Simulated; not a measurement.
Mo2CH2O2:
```xyz
7
Lattice="2.9938 0.0000 0.0000 -1.4969 2.5927 0.0000 0.0000 0.0000 41.0000" Properties=species:S:1:pos:R:3 pbc="T T F"
H      0.0000     0.0000    16.8567
O      0.0000     0.0000    17.8357
Mo     1.4969     0.8642    19.2759
C      0.0000     0.0000    20.5000
Mo     0.0000     1.7285    21.7241
O      0.0000     0.0000    23.1643
H      0.0000     0.0000    24.1433
```
Free-standing layer in the xy plane with vacuum along z and no interaction between images.

Relaxed with PBE.

Question: All from the unnamed program at the PBE level (PAW), unless another level is named. Give the dynamical stability at Γ.

Answer: no clearly imaginary mode.

Question: What about the highest zone-centre frequency?

Answer: 3479 cm⁻¹.

Space group P-3m1 (M2XT2 MXene (hcp sites)-type). The layer was typed in or built on a layer type; whether it exists free-standing was not checked. The PBE relaxation kept the symmetry of its start. The run is not spin-polarised. No Hubbard U is applied. As this level gives no gap, phonon frequencies hold no LO–TO term and depend on the k-mesh and smearing (Fermi–Dirac, 0.1 eV here).

Potentials: the later of the program's two PAW sets.
